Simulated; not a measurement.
NaTl-type RaGa

The computed numbers are results of PBE, scalar-relativistic (no spin polarisation) in a plane-wave PAW code at 600 eV, 8×8×8 k-mesh, Gaussian smearing of 0.05 eV; PAW files: the program's generated set soft_2.

```xyz
4
Lattice="0.0000 4.1761 4.1761 4.1761 0.0000 4.1761 4.1761 4.1761 0.0000" Properties=species:S:1:pos:R:3 pbc="T T T"
Ra    6.2641    6.2641    6.2641
Ra    4.1761    4.1761    4.1761
Ga    0.0000    0.0000    0.0000
Ga    2.0880    2.0880    2.0880
```

The cell came from substitution into a structure type; no database entry of this phase was matched, which doesn't show that none exists.

The cell is relaxed to zero pressure at this level.

Path: Γ–X–U | K–Γ–L–W–X, with Γ = (0.000, 0.000, 0.000), X = (0.500, 0.000, 0.500), U = (0.625, 0.250, 0.625), K = (0.375, 0.375, 0.750), L = (0.500, 0.500, 0.500), W = (0.500, 0.250, 0.750) in reciprocal vectors of the calculation's cell.

Problem. Is it a metal or an insulator, and if it has a gap, where are the band edges on this path?

Solution. A metal: bands cross the Fermi level.

Bands as a text map, energy in eV from the Fermi level (dashes), each leg drawn with the same width:
```
  1.75 |*      ***    ******  ***                    ***
  1.50 |     **  *****      *      ***               *  
  1.25 |  *   *   *  *** *            ***   **      *   
  1.00 |     *     **   *** *     *      ***  *   **    
  0.75 |    *        *  **** *     *       *   ***      
  0.50 |****          ***   *********    ******         
  0.25 |***          *  *  *  *** *  ****    ***        
  0.00 |-----**----*****-*--**---*----------*---***-----
 -0.25 |         ****     **               *       **   
 -0.50 |  * *  ****         *             *          ***
 -0.75 |*******              ******      *              
 -1.00 | **   *******         * **                  ****
 -1.25 |    **    ** ***    **    *******   ***  ***    
 -1.50 |            **  ** **       ********  ***       
 -1.75 |              *** **             *  **          
 -2.00 |                 **               **            
 -2.25 |                                                
 -2.50 |                                                
 -2.75 |                                                
 -3.00 |                                                
 -3.25 |                                                
 -3.50 |                                                
 -3.75 |**                    ****                      
 -4.00 |  *                  *    *                     
 -4.25 |                    *      *                    
 -4.50 |   *               *        *                   
 -4.75 |    *             *          *                  
 -5.00 |     *           *            *****             
        Γ      X      UK       Γ       L       W       X
```

These numbers lack spin–orbit coupling.

Time and hardware: the PBE single point behind this (4 atoms in its input) took 81 s on 2 threads (processor not recorded). The program was a development build.
